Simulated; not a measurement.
NbCuN2 in space group R-3m (No. 166; Nb on 3b, Cu on 3a, N on 6c) under volume change, r²SCAN (plane waves, PAW), shape and atoms relaxed at each volume.

| V (Å³/atom) | E − E(relaxed) (meV/atom) | P (GPa) | gap on the k-mesh (eV) |
|---|---|---|---|
| 11.267 | 76.3 | 23.76 | 0.28 |
| 11.638 | 32.1 | 14.61 | 0.35 |
| 12.010 | 7.6 | 6.75 | 0.41 |
| 12.381 | 0.0 | 0.00 | 0.45 |
| 12.752 | 6.9 | -5.80 | 0.49 |
| 13.124 | 26.2 | -10.77 | 0.52 |
| 13.495 | 56.3 | -15.02 | 0.55 |

Question: What does a third-order Birch–Murnaghan fit give for V₀, B₀ and B′?

Answer: V₀ = 12.38 Å³/atom, B₀ = 208 GPa, B′ = 4.1.

Question: How does the gap respond to pressure near equilibrium?

Answer: dE_g/d ln V ≈ 1.4 eV, so dE_g/dP = −(dE_g/d ln V)/B₀ ≈ -6.9 meV/GPa (for the gap sampled on this mesh).

The start of the workflow was typed in or built on a structure type; neither database checked (COD, Materials Project) lists it. Whether it is the stable phase at ambient conditions was not checked. The cell was relaxed with r²SCAN under the symmetry of its start; its stability against distortions is not shown here. The workflow began spin-polarised and lost its moments. Spin–orbit coupling is left out wherever it is not named.

Potentials: the earlier of the program's two PAW sets. The files were generated under PBE; for other functionals the program regenerates the frozen cores, and for LDA and PBEsol the local potential too.
